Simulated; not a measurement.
**ZrRu: computed property card**

ZrRu:
Space group Fm-3m (No. 225); a = b = c = 5.287 Å, α = β = γ = 90.00°

```tsv
atom	site	symmetry	x	y	z
Ru	4a	m-3m	0.0000	0.0000	0.0000
Zr	4b	m-3m	0.5000	0.5000	0.5000
```
(The calculation used a cell of 2 atoms; values per cell refer to that cell.)

Space group Fm-3m (No. 225), rock salt; conventional cell a = b = c = 5.2871 Å, α = β = γ = 90.00°.

Method: plane-wave PAW PBEsol. The cell and atoms are relaxed at this level. Other levels are named where they apply.

**Cell and energy**

- Volume per atom = 18.47 Å³
- Density = 8.64 g/cm³
- Formation energy from the elements (no fitted shifts) = 0.100 eV/atom

**Electronic structure**

- Electronic character = metallic (no gap)
- Density of states at the Fermi level = 0.13 states/eV per atom (mean over ±0.08 eV)
- Gap with spin–orbit coupling = about 0.14 eV on the mesh and path

**Mechanics**

- Bulk modulus (Birch–Murnaghan fit): 154 GPa
- Pressure derivative B′: 4.2
- Elastic constants (relaxed ions, GPa): C11 = 278, C12 = 91.2, C44 = -22.2
- Mechanical stability: unstable (C has a negative eigenvalue)

**Phonons**

* **Highest zone-centre frequency**: 21.1 meV
* **Zone-centre stability**: no imaginary mode at Γ

The start of the workflow was typed in or built on a structure type; neither database checked (COD, Materials Project) lists it. COD files the formula under space group No. 221, so this cell is another polymorph or a model. Its standing as an ambient phase is unchecked. The PBEsol relaxation kept the symmetry of its start. No spin polarisation was allowed. As this level gives no gap, shear constants depend on the k-mesh and smearing (Fermi–Dirac, 0.1 eV here). As this level gives no gap, phonon frequencies hold no LO–TO term and depend on the k-mesh and smearing (Fermi–Dirac, 0.1 eV here). The references are the lowest solids computed at this level, not always the standard phases. Spin–orbit coupling is left out wherever it is not named.

Potentials: the earlier of the program's two PAW sets. The files were generated under PBE; for other functionals the program regenerates the frozen cores, and for LDA and PBEsol the local potential too.
